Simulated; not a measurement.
Input:

Input:
```yaml
crystal:
  lattice:
    - [2.0408023192, 1.1782577684, 3.78442]
    - [-2.0408023192, 1.1782577684, 3.78442]
    - [0.0, -2.3565155367, 3.78442]
  atoms:
    - { symbol: Se, position: [0.22754, 0.22754, 0.22754] }
    - { symbol: Se, position: [0.77246, 0.77246, 0.77246] }
kpoints:
  mp_grid: { grid: [7, 7, 7] }
basis: { xc_grid: 2 }
hamiltonian:
  xc: lda
  pseudopotentials: { paw: { folder: ./paw }, kind: paw }
scf:
  occupations: { method: gaussian, width: 0.05 }
relax:
  f_tol: 0.02
  max_steps: 150
  cell: {}
output: { eigenvalues: true }
```

Output (shortened):

```
Pseudopotential: Se, paw, valence charge 16
Functional definition: SPW92
Crystal: 2 atoms, lattice volume = 54.600 Å³
Basis set: ecut = 420 eV, 1057 PW (Γ), exchange–correlation on 60×60×60 points (8 copies of the dense FFT grid, shifted against one another)
Bands: 20, of which v1, the nominal top of the filled ones, is band 16 counted from 1 (15 counted from 0)
Symmetry: 12 space group operations
Space group: R-3m (ITA 166), of the structure as read, at distance tolerance 3.8e-5 Å
k-points: 44 of 343
SCF 1 converged in 6 iterations: F = -10765.528956 eV  dr2 = 1.71e-8
relax step   1: F+E_penalty+E_count = -10765.52895584 eV  Δ(F+E_penalty+E_count) = +0.000e0 eV  max|allowed force component| = 6.058e-1 eV/Å  Δτ_max = 0.0000 Å  P = -7.522 GPa  Ω = 54.600 Å³  (6 SCF iters, dr2 threshold 1.00e-7 eV, accepted)
Crystal: 2 atoms, lattice volume = 49.254 Å³
Basis set: ecut = 420 eV, 979 PW (Γ), exchange–correlation on 60×60×60 points (8 copies of the dense FFT grid, shifted against one another)
SCF 2 converged in 6 iterations: F = -10765.965305 eV  dr2 = 1.34e-8
relax step   2: F+E_penalty+E_count = -10765.96530452 eV  Δ(F+E_penalty+E_count) = -4.363e-1 eV  max|allowed force component| = 9.269e-1 eV/Å  Δτ_max = 0.0964 Å  P = -6.898 GPa  Ω = 49.254 Å³  energy of the carried Pulay correction = +6.184e-4 eV  (6 SCF …
Crystal: 2 atoms, lattice volume = 44.649 Å³
Basis set: ecut = 420 eV, 893 PW (Γ), exchange–correlation on 60×60×60 points (8 copies of the dense FFT grid, shifted against one another)
SCF 3 converged in 5 iterations: F = -10766.327083 eV  dr2 = 5.74e-8
relax step   3: F+E_penalty+E_count = -10766.32708323 eV  Δ(F+E_penalty+E_count) = -3.618e-1 eV  max|allowed force component| = 4.031e-1 eV/Å  Δτ_max = 0.1209 Å  P = -4.088 GPa  Ω = 44.649 Å³  energy of the carried Pulay correction = +1.205e-3 eV  (5 SCF …
Crystal: 2 atoms, lattice volume = 39.315 Å³
Basis set: ecut = 420 eV, 773 PW (Γ), exchange–correlation on 60×60×60 points (8 copies of the dense FFT grid, shifted against one another)
SCF 4 converged in 6 iterations: F = -10766.247999 eV  dr2 = 4.15e-9
relax step   4: F+E_penalty+E_count = -10766.24799881 eV  Δ(F+E_penalty+E_count) = +7.908e-2 eV  max|allowed force component| = 1.112e0 eV/Å  Δτ_max = 0.1042 Å  P = +7.783 GPa  Ω = 39.315 Å³  energy of the carried Pulay correction = +1.956e-3 eV  (6 SCF …
Crystal: 2 atoms, lattice volume = 42.799 Å³
Basis set: ecut = 420 eV, 851 PW (Γ), exchange–correlation on 60×60×60 points (8 copies of the dense FFT grid, shifted against one another)
SCF 5 converged in 8 iterations: F = -10766.372765 eV  dr2 = 1.49e-13
relax step   5: F+E_penalty+E_count = -10766.37276509 eV  Δ(F+E_penalty+E_count) = -4.568e-2 eV  max|allowed force component| = 1.379e-1 eV/Å  Δτ_max = 0.0263 Å  P = -0.990 GPa  Ω = 42.799 Å³  energy of the carried Pulay correction = +1.456e-3 eV  (8 SCF iters, accepted)
Crystal: 2 atoms, lattice volume = 42.217 Å³
Basis set: ecut = 420 eV, 827 PW (Γ), exchange–correlation on 60×60×60 points (8 copies of the dense FFT grid, shifted against one another)
SCF 6 converged in 4 iterations: F = -10766.375775 eV  dr2 = 3.47e-8
relax step   6: F+E_penalty+E_count = -10766.37577533 eV  Δ(F+E_penalty+E_count) = -3.010e-3 eV  max|allowed force component| = 2.686e-2 eV/Å  Δτ_max = 0.0134 Å  P = +0.142 GPa  Ω = 42.217 Å³  energy of the carried Pulay correction = +1.537e-3 eV  (4 SCF …
Crystal: 2 atoms, lattice volume = 42.283 Å³
SCF 7 converged in 3 iterations: F = -10766.375847 eV  dr2 = 3.01e-8
relax step   7: F+E_penalty+E_count = -10766.37584707 eV  Δ(F+E_penalty+E_count) = -7.174e-5 eV  max|allowed force component| = 3.247e-4 eV/Å  Δτ_max = 0.0021 Å  P = +0.001 GPa  Ω = 42.283 Å³  energy of the carried Pulay correction = +1.528e-3 eV  (3 SCF …
Crystal: 2 atoms, lattice volume = 42.283 Å³
Basis set: ecut = 420 eV, 827 PW (Γ), exchange–correlation on 54×54×54 points (8 copies of the dense FFT grid, shifted against one another)
SCF 8 converged in 5 iterations: F = -10766.374393 eV  dr2 = 7.73e-12
relax step   8: F+E_penalty+E_count = -10766.37439300 eV  Δ(F+E_penalty+E_count) = +1.454e-3 eV  max|allowed force component| = 3.200e-4 eV/Å  Δτ_max = 0.0000 Å  P = -0.006 GPa  Ω = 42.283 Å³  stress off target by 1.06e-2 GPa  SCF on the basis re-selected at …
SCF converged after 5 iterations
Stability not checked: this state was not tested for a lower state beside it, because too few of the mixer's solves of this state at the end of the SCF gave a …
Free energy (F): -10766.374393 eV
Harris-Foulkes:  -10766.374393 eV  (|F-HF|=3.64e-12)
Internal energy: -10766.373568 eV  (E = F + TS)
E sigma→0 (E₀):  -10766.373981 eV
Entropy (-TS):   -0.000825 eV (-0.412 meV/atom)
Fermi energy:    10.160032 eV
--- Per-component energies (eV) ---
  E_band       = -733.515168
  E_kinetic    = 220.621828
  E_local      = -4810.974167  (includes V_loc(G=0)·N_el)
  E_nonlocal   = -698.531413
  E_hartree    = 2563.370587
  E_xc         = -169.186060
  E_vxc        = -180.617111  (∫ρ·V_xc dr)
  E_paw        = -4092.460547  (= ΣΔE_a)
  E_vpaw       = -390.754915  (= ΣTr[D̂ρ^β])
  E_aug_tail   = -0.000739  (compensation charges beyond the density's cutoff)
  E_ewald      = -3783.647779
  E_core_change = 4.434720  (= ΣΔE_core)
  E_smearing   = -0.000825  (= −TS)
  E_closure    = 0.000000  (closes the sum)
  Σ components = -10766.374393   (vs F -10766.374393, Δ=0.00e0)
--- Forces (eV/Å), atoms counted from 1 ---
  atom   1  Se     0.00000000     0.00000000    -0.00031995
  atom   2  Se     0.00000000     0.00000000     0.00031995
  max |Σ_I F_I| component: 0.0 eV/Å
--- Stress (GPa, compression-positive) ---
       -0.003395       0.000000       0.000000
        0.000000      -0.003395       0.000000
        0.000000       0.000000      -0.010576
  P = ⅓ Tr σ = -0.0058 GPa (-0.058 kbar)
--- Band table (eV; the first three rows and the last of 44) ---
  k-point 0: bands = ["-38.6438", "-38.6438", "-38.6375", "-38.6240", "-38.6240", "-38.6211", "-38.6059", "-38.6059", "-38.5938", "-38.5938", "-6.4976", "0.4283", "6.1273", "6.8600", "6.8600", "11.5424", "11.5424", "11.8754", "15.2369", "16.0975"]
  k-point 1: bands = ["-38.6416", "-38.6416", "-38.6367", "-38.6234", "-38.6233", "-38.6219", "-38.6065", "-38.6065", "-38.5960", "-38.5959", "-6.2567", "-0.1142", "6.2603", "6.8950", "6.9385", "10.7713", "10.8069", "11.0720", "15.7909", "15.9077"]
  k-point 2: bands = ["-38.6354", "-38.6354", "-38.6343", "-38.6240", "-38.6219", "-38.6219", "-38.6083", "-38.6080", "-38.6019", "-38.6017", "-5.5482", "-1.4241", "6.5746", "7.0693", "7.2095", "9.3309", "9.4792", "9.7038", "16.4142", "17.4103"]
  k-point 43: bands = ["-38.6298", "-38.6298", "-38.6289", "-38.6277", "-38.6196", "-38.6187", "-38.6126", "-38.6123", "-38.6072", "-38.6061", "-3.9930", "-3.5915", "5.4519", "6.9592", "7.0590", "9.3152", "9.7074", "11.2928", "17.9248", "18.2187"]
--- Relaxed structure (7 steps of the walk, 6 accepted, 1 SCFs on fresh bases) ---
  F+E_penalty+E_count = -10766.37439300 eV   max|allowed force component| = 3.200e-4 eV/Å   (the final SCF, on the basis selected at the relaxed cell)
  cell:  # Å, volume = 42.2833 Å³
    - [1.915470617954334, 1.1058974769154046, 3.326807077294661]
    - [-1.915470617954334, 1.1058974769154046, 3.326807077294661]
    - [0.0, -2.2117949537868555, 3.3268070773092724]
  atoms:
    - { symbol: Se, position: [0.2500022007102874, 0.2500022007102874, 0.25000220071028745] }
    - { symbol: Se, position: [0.7499977992897127, 0.7499977992897127, 0.7499977992897128] }
```

Cost: very roughly 30 core-seconds on shared cores.

The start of the workflow was typed in or built on a structure type; the Crystallography Open Database copy checked does not list it. It is not the phase usual at ambient conditions (space group No. 152). The cell lies within 0.15 Å of space group Pm-3m (simple cubic), but it keeps a rhombohedral stretch along the threefold axis with stresses of only about 0.01 GPa, so the lower symmetry is not a sign of an unfinished relaxation. The two atoms have moved to 0.25 and 0.75 along the axis, which makes them equivalent by a translation: the relaxed crystal has a primitive cell of one atom. The cell was relaxed with LDA under the symmetry of its start; its stability against distortions is not shown here. Scalar-relativistic: spin–orbit coupling is off unless named, which matters more the heavier the elements.

Potentials: the earlier of the program's two PAW sets. The files were generated under PBE; for other functionals the program regenerates the frozen cores, and for LDA and PBEsol the local potential too.

The program is a plane-wave DFT code.
